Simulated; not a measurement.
Co3C in space group Fm-3m (No. 225; C on 4a, Co on 4b, Co on 8c) under volume change, PBEsol in a plane-wave PAW code, scaled uniformly.

```tsv
V (Å³/atom)	E − E(relaxed) (meV/atom)	P (GPa)
8.246	66.7	28.75
8.518	27.9	17.40
8.789	6.6	7.96
9.061	0.0	0.00
9.333	5.8	-6.61
9.605	___	___
9.877	___	___
```

Task: What belongs in the gaps?

Result: 
- 9.877, E − E(relaxed) (meV/atom): 46.5
- 9.877, P (GPa): -16.73
- 9.605, E − E(relaxed) (meV/atom): 21.9
- 9.605, P (GPa): -12.19

Task: What does a third-order Birch–Murnaghan fit give for V₀, B₀ and B′?

Result: V₀ = 9.06 Å³/atom, B₀ = 241 GPa, B′ = 5.0.

The cell is a constructed one: a structure type filled with these elements; neither database checked (COD, Materials Project) lists it. Whether it is the stable phase at ambient conditions was not checked. Symmetry was held in the PBEsol relaxation; whether a distortion lowers the energy is not shown. Spin order of the final state: ferromagnetic, chosen from 3 collinear starts compared on coarse meshes (ties went to the first, and starts can fall back to one state), not a proven ground state.

Potentials: the earlier of the program's two PAW sets. The files were generated under PBE; for other functionals the program regenerates the frozen cores, and for LDA and PBEsol the local potential too.
